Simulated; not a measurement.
Zr:
```cif
data_Zr2
_chemical_formula_sum 'Zr2'
_space_group_name_H-M_alt 'Im-3m'
_space_group_IT_number 229
_space_group_name_Hall '-I 4 2 3'
_cell_length_a 3.57450
_cell_length_b 3.57450
_cell_length_c 3.57450
_cell_angle_alpha 90.000
_cell_angle_beta 90.000
_cell_angle_gamma 90.000
loop_
_atom_site_label
_atom_site_type_symbol
_atom_site_symmetry_multiplicity
_atom_site_Wyckoff_symbol
_atom_site_fract_x
_atom_site_fract_y
_atom_site_fract_z
_atom_site_occupancy
Zr1 Zr 2 a 0.00000 0.00000 0.00000 1
```
(The calculation used a cell of 1 atom; values per cell refer to that cell.)

This is the PBE-relaxed structure.

Q: All from PBE in a plane-wave PAW code, unless another level is named. Estimate the bulk modulus (Birch–Murnaghan fit).

A: 87.7 GPa.

Q: Give the elastic constants (relaxed ions, GPa).

A: C11 = 80.0, C12 = 91.6, C44 = 31.2.

This is a known high-temperature phase of the composition, computed here at zero pressure and temperature. The PBE relaxation kept the symmetry of its start. At this level the phase is mechanically unstable. No spin polarisation was allowed. As this level gives no gap, shear constants depend on the k-mesh and smearing (Fermi–Dirac, 0.1 eV here).

Potentials: the later of the program's two PAW sets.
